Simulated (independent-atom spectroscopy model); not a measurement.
# X-ray reflectivity of GaN / Si

Calculated: specular X-ray reflectivity by Parratt recursion with Névot-Croce roughness and Henke factors; no beam divergence or background; θ is the grazing angle of incidence, not 2θ. Photon energy 6930.3 eV; layers from the top.

```csv
layer,density (g/cm³),thickness (nm),roughness of its top (nm)
GaN,5.64,5.51,0.17
Si,2.33,substrate,0.66
```

(θ (°), log₁₀ R): (0.100, -0.01), (0.150, -0.01), (0.200, -0.02), (0.250, -0.04), (0.300, -0.33), (0.350, -0.54), (0.400, -0.72), (0.450, -0.90), (0.500, -1.08), (0.550, -1.26), (0.600, -1.45), (0.650, -1.65), (0.700, -1.87), (0.750, -2.10), (0.800, -2.35), (0.850, -2.62), (0.900, -2.90), (0.950, -3.15), (1.000, -3.31), (1.050, -3.33), (1.100, -3.28), (1.150, -3.23), (1.200, -3.19), (1.250, -3.18), (1.300, -3.19), (1.350, -3.22), (1.400, -3.27), (1.450, -3.33), (1.500, -3.42), (1.550, -3.51), (1.600, -3.62), (1.650, -3.74), (1.700, -3.87), (1.750, -3.99), (1.800, -4.10), (1.850, -4.18), (1.900, -4.24), (1.950, -4.26), (2.000, -4.27), (2.050, -4.27), (2.100, -4.27), (2.150, -4.28), (2.200, -4.29), (2.250, -4.32), (2.300, -4.35), (2.350, -4.39), (2.400, -4.44), (2.450, -4.50), (2.500, -4.56), (2.550, -4.62)

The reflectivity stays below one half from 0.3° on. Away from its ends the grid shows 1 minimum deeper than 0.02 in log₁₀ R, and log₁₀ R is -4.6 at 2.55°.
